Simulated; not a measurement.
**Calculated quadrupolar parameters for Bi2Se3**

The cell is an entry of the Crystallography Open Database (COD), taken as it stands.

```yaml
crystal:
  lattice:
    - [1.96496, 1.13447, 9.14266]
    - [-1.96496, 1.13447, 9.14266]
    - [0.00000, -2.26894, 9.14266]
  atoms:
    - { symbol: Bi, position: [0.60100, 0.60100, 0.60100] }
    - { symbol: Bi, position: [0.39900, 0.39900, 0.39900] }
    - { symbol: Se, position: [0.79400, 0.79400, 0.79400] }
    - { symbol: Se, position: [0.20600, 0.20600, 0.20600] }
    - { symbol: Se, position: [0.00000, 0.00000, 0.00000] }
```

Atoms are numbered from 1 in the order listed; like atoms form one site, named after its first atom.

The numbers come from a DFT calculation (PBE, plane waves and PAW, scalar-relativistic, 420 eV cutoff, Γ-centred 13×13×13 k-points, Fermi–Dirac smearing 0.02 eV).

Conventions: |V_zz| ≥ |V_yy| ≥ |V_xx|, η = (V_xx − V_yy)/V_zz, C_Q = eQV_zz/h.

209Bi: I = 9/2, Q = -516.0 mb. Q values from Pyykkö, Mol. Phys. 116, 1328 (2018).

```tsv
site	atoms (order as listed)	first shell	V_zz (10²¹ V/m²)	η	C_Q (MHz)
Bi	1, 2	6 Se at 2.83–2.90 Å	1.67	0.00	-20.8
Se3	3, 4	3 Bi at 2.83 Å	7.03	0.00	–
Se5	5	6 Bi at 2.90 Å	5.71	0.00	–
```

An axis of threefold or higher order runs through Bi, Se3 and Se5, so V_zz lies along it and η is zero.

Se has no stable isotope with a ground-state quadrupole moment in the table, so no C_Q is given.

At this cell the PBE pressure is 12 GPa, so with PBE the cell would grow if it were relaxed. The entry's cell may itself be off. The largest force is 1.2 eV/Å, so the atoms aren't at the calculated equilibrium and relaxing them would move these values. With no gap above 0.1 eV, as in a metal, the gradients can converge slowly in k. Spin–orbit coupling is left out, which by the program's warning shifts gradients at and beside heavy atoms such as Bi by some per cent, and by up to a factor of two. Semilocal functionals make gaps too small and can close them, so the real compound need not be a metal.

Cost: the run behind this (5 atoms in its input) took 55 s of wall time on one thread of Intel Xeon 6975P-C (Granite Rapids), with a peak memory of 1.1 GiB. The command was `dft run input.yaml --threads 1 --pin off --max-ram 3072MiB --backend cpu --events-out ev --progress --plain --runs-dir out`. The host was shared, so the time is rough. The program was a development build.
